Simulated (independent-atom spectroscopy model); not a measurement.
Calculated for a thin film: kinematic factor at the mean atomic weight, Rutherford cross section in the laboratory frame with L'Ecuyer screening, area = atoms × cross section. Energy loss, isotope splitting and nuclear resonances are left out, resolution is ideal, and atoms about as light as the ion give no peak. Conditions: 3 MeV ⁷Li ions, scattering angle 160°.

Task: Which composition gives this spectrum?

```
energy (keV)  relative intensity
        2460                78.1
        2631               100.0
```

In this model the signal per atom, relative to the largest, is 0.468 for the peak at 2460, 1.00 for the peak at 2631.

A. Ba₅Pb₃
B. BaPb
C. Ba₃Pb₅
D. BaPb₃

Result: A. Assignments: 2460 Ba, 2631 Pb. Intensity over signal per atom gives Ba 78.1/0.468 ≈ 170, Pb 100.0/1.00 ≈ 100, in the ratio 5 : 3.
